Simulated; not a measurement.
With DFT-PBEsol with PAW potentials, SiO2 in the tetragonal phase (P4_32_12; Si on 4a, O on 8b) relaxes to a = 5.028 Å, c = 7.011 Å. Si has 4 nearest neighbours from 1.62 Å (tetrahedral); O has 2 nearest neighbours from 1.62 Å (bent). Against the elements it lies at -2.81 eV/atom, with no fitted shifts.

It is gapped at this level: 5.57 eV (direct). The valence maximum lies at Γ and the conduction minimum at Γ. HSE06 on the same cell gives 7.40 eV. Electrons at the band edge weigh 0.54 mₑ (isotropic). The hole mass is 1.6, 1.9, 1.9 mₑ (principal values).

The bulk modulus is 13.2 GPa. The relaxed-ion elastic constants in GPa are C11 = 52.2, C12 = 3.1, C13 = -8.1, C33 = 43.8, C44 = 70.3, C66 = 26.0. The elastic constants imply a Debye temperature near 543 K. Perturbation theory gives ε∞ = 2.28 (xx = yy), 2.27 (zz). Born charges are Si +3.34, O -1.67 e.

The workflow started from a Materials Project entry (that database holds measured and hypothetical structures alike); the Crystallography Open Database files this formula in space group No. 96, but the cells were not matched. It is not the phase usual at ambient conditions (space group No. 92, 152, 154). The cell was relaxed with PBEsol under the symmetry of its start; its stability against distortions is not shown here. The references are the lowest solids computed at this level, not always the standard phases (solids in place of the gases).

Potentials: the earlier of the program's two PAW sets. The files were generated under PBE; for other functionals the program regenerates the frozen cores, and for LDA and PBEsol the local potential too.
